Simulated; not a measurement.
K$_{2}$CoI$_{4}$:
```
CELL_PARAMETERS angstrom
      7.81992     0.00000     0.00000
      0.00000     8.12109     0.00000
     -3.01330     0.00000     9.17163
ATOMIC_POSITIONS crystal
  K  0.21963 0.75000 0.55217
  K  0.78037 0.25000 0.44783
  K  0.26269 0.75000 0.06846
  K  0.73731 0.25000 0.93154
  Co 0.78056 0.75000 0.70060
  Co 0.21944 0.25000 0.29940
  I  0.59991 0.75000 0.42529
  I  0.40009 0.25000 0.57471
  I  0.00221 0.99995 0.24066
  I  0.99779 0.00005 0.75934
  I  0.99779 0.49995 0.75934
  I  0.00221 0.50005 0.24066
  I  0.58496 0.75000 0.87372
  I  0.41504 0.25000 0.12628
```
The run is spin-polarised; directions of the spins, atom by atom: 0 0 0 0 ↑ ↑ 0 0 0 0 0 0 0 0.

Relaxed with r²SCAN. Special points in fractions of this cell's reciprocal vectors: Γ (0.000, 0.000, 0.000); Z (0.000, 0.500, 0.000); D (0.000, 0.500, 0.500); B (0.000, 0.000, 0.500); A (-0.500, 0.000, 0.500); E (-0.500, 0.500, 0.500); C2 (-0.500, 0.500, 0.000); Y2 (-0.500, 0.000, 0.000).

Question: List the band energies nearest the valence-band maximum at these points for plane-wave PAW r²SCAN.

Answer: In eV from the valence-band maximum; about four levels below and three above (degenerate sets whole), none deeper than 8.9 eV; points with the same levels are listed once.

```tsv
k	below	above
Γ ↑	-0.41 -0.29 -0.25 -0.05	3.91 4.73 4.99
Z ↑	-0.54 -0.54 -0.46 -0.46	4.87 4.87 5.42 5.42
D ↑	-0.52 -0.52 -0.43 -0.43	5.31 5.31 5.53 5.53
B ↑	-0.53 -0.41 -0.20 -0.12	4.90 4.96 5.15
A ↑	-0.62 -0.47 -0.21 -0.16	4.91 4.99 5.16
E ↑	-0.57 -0.57 -0.52 -0.52	5.50 5.50 5.77 5.77
C2 ↑	-0.53 -0.53 -0.42 -0.42	4.86 4.86 5.40 5.40
Y2 ↑	-0.62 -0.56 -0.21 -0.18	4.39 4.68 4.92
Γ ↓	-0.34 -0.21 -0.19 -0.01	1.84 1.89 1.92
Z ↓	-0.18 -0.18 -0.12 -0.12	1.88 1.88 1.91 1.91
D ↓	-0.20 -0.20 -0.15 -0.15	1.83 1.83 1.96 1.96
B ↓	-0.29 -0.22 -0.13 -0.07	1.79 1.80 1.97 1.97
A ↓	-0.21 -0.17 -0.11 -0.10	1.78 1.81 1.92 1.93
E ↓	-0.16 -0.16 -0.02 -0.02	1.86 1.86 1.88 1.88
C2 ↓	-0.15 -0.15 -0.04 -0.04	1.89 1.89 1.92 1.92
Y2 ↓	-0.21 -0.19 -0.16 -0.03	1.83 1.87 1.91
```

Space group P2_1/m. The workflow started from a Materials Project entry (that database holds measured and hypothetical structures alike); the Crystallography Open Database copy checked does not list it. Whether it is the stable phase at ambient conditions was not checked. The r²SCAN relaxation kept the symmetry of its start; whether a distortion lowers the energy is not shown. Spin order of the final state: ferromagnetic. Of the 2 collinear orders compared on coarse meshes, the antiferromagnetic one came out slightly lower in energy, so these are not the bands of the lowest order found. Other orbital occupations within this spin state were not tried. No Hubbard U is applied. Spin–orbit coupling is left out wherever it is not named.

Potentials: the later of the program's two PAW sets.
